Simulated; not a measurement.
# Data sheet: ZnCu2GeS4 (DFT)

ZnCu₂GeS₄:
```
ZnCu2GeS4
1.0
   -2.65330     2.65330     5.26372
    2.65330    -2.65330     5.26372
    2.65330     2.65330    -5.26372
Cu Zn Ge S
2 1 1 4
Direct
  0.00000   0.00000   0.00000
  0.75000   0.25000   0.50000
  0.25000   0.75000   0.50000
  0.50000   0.50000   0.00000
  0.62704   0.61940   0.49226
  0.12714   0.13479   0.50774
  0.38060   0.87286   0.00764
  0.86521   0.37296   0.99236
```

Space group I-4 (No. 82); conventional cell a = 5.3066 Å, b = 5.3066 Å, c = 10.5274 Å, α = 90.00°, β = 90.00°, γ = 90.00°.

Method: plane-wave PAW r²SCAN. The cell and atoms are relaxed at this level. Other levels are named where they apply.

### Cell and energy

```
Quantity                                                      Result
-----------------------------------------------------  -------------
Volume per atom                                             18.53 Å³
Density                                                   4.41 g/cm³
Formation energy from the elements (no fitted shifts)  -0.57 eV/atom
```

### Electronic structure

```
Property                                                                           Value
------------------------------------------------  --------------------------------------
Band gap                                                                1.02 eV (direct)
Valence-band maximum                                                                at Γ
Conduction-band minimum                                                             at Γ
Electron effective mass                                              0.18 mₑ (isotropic)
Electron effective mass with spin–orbit coupling                     0.18 mₑ (isotropic)
Hole effective mass                               0.22, 0.93, 0.93 mₑ (principal values)
Hole effective mass with spin–orbit coupling      0.23, 0.86, 0.86 mₑ (principal values)
HSE06 gap on the r²SCAN cell                                                     1.91 eV
Gap with spin–orbit coupling                                                     1.01 eV
```

### Mechanics

```
Quantity                                                                                                                                Value
-----------------------------------------------------------  --------------------------------------------------------------------------------
Bulk modulus (Birch–Murnaghan fit)                                                                                                   82.8 GPa
Pressure derivative B′                                                                                                                    4.8
Elastic constants (relaxed ions, GPa)                         C11 = 113, C12 = 66.4, C13 = 67.9, C33 = 115, C44 = 51.8, C66 = 52.5, C16 = 0.5
Mechanical stability                                                                                   stable (all eigenvalues of C positive)
Hill bulk and shear moduli                                                                                                  82.9 and 37.7 GPa
Young's modulus                                                                                                                      98.1 GPa
Poisson's ratio                                                                                                                          0.30
Debye temperature from the elastic constants                                                                                            368 K
Piezoelectric stress constants (proper, relaxed ions, C/m²)  e14 = e25 = -0.10, e15 = 0.03, e24 = -0.03, e31 = 0.04, e32 = -0.04, e36 = -0.09
```

### Phonons

```
Property                                                            Result
--------------------------------------------------  ----------------------
Highest zone-centre frequency (without LO–TO term)                367 cm⁻¹
Zone-centre stability                               no imaginary mode at Γ
```

### Charges

```
Property                                                  Value
-------------  ------------------------------------------------
Bader charges  Cu +0.54 to +0.55, Zn +0.95, Ge +1.36, S -0.85 e
```

The cell was relaxed with r²SCAN under the symmetry of its start. No spin polarisation was allowed. Signs of piezoelectric constants follow the polarity of the cell as given. The references are the lowest solids computed at this level, not always the standard phases. Scalar-relativistic: spin–orbit coupling is off unless named, which matters more the heavier the elements.

Potentials: the later of the program's two PAW sets.
